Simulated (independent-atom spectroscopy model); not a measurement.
Photoelectron survey of CaYAlO₄

Material: CaYAlO₄, density 4.531 g/cm³ (from a DFT-relaxed cell). Peak areas are calculated for a homogeneous solid (computed cross sections, dipole angular factors, TPP-2M paths, tabulated binding energies of the elements, no chemical shifts). The TPP-2M gap parameter is set to 0, which shortens the paths if the solid is an insulator. Listed are full shells bound by more than 14 eV, with kinetic energy above 150 eV and area above 1 % of the strongest (a doublet is listed only if both partners pass the cuts on binding and kinetic energy, and then whole if its stronger partner passes 1 %); Auger lines and the 2s levels of N, O and F are left out, and shallow levels are bands in real solids.

Conditions: photon energy 1486.7 eV, 54.7° between source and analyser.

```
binding energy (eV)  assignment  relative intensity
               23.1     Y 4p3/2                 7.1
               24.4     Y 4p1/2                 3.7
               25.4       Ca 3p                 6.0
               43.8        Y 4s                 3.9
               44.3       Ca 3s                 4.1
               72.6       Al 2p                 6.2
              117.8       Al 2s                 8.5
              155.8     Y 3d5/2                38.8
              157.7     Y 3d3/2                26.7
              298.8     Y 3p3/2                48.2
              310.6     Y 3p1/2                24.6
              346.2    Ca 2p3/2                32.4
              349.7    Ca 2p1/2                16.6
              392.0        Y 3s                19.1
              438.4       Ca 2s                24.2
              532.0        O 1s               100.0
```

Problem. How do the shares of the listed intensity compare with the atomic fractions?

Solution. Y: 46.5 % of the intensity, 14.3 % of the atoms; O: 27.0 % of the intensity, 57.1 % of the atoms; Ca: 22.5 % of the intensity, 14.3 % of the atoms; Al: 4.0 % of the intensity, 14.3 % of the atoms. Subshell cross sections and mean free paths differ from peak to peak.
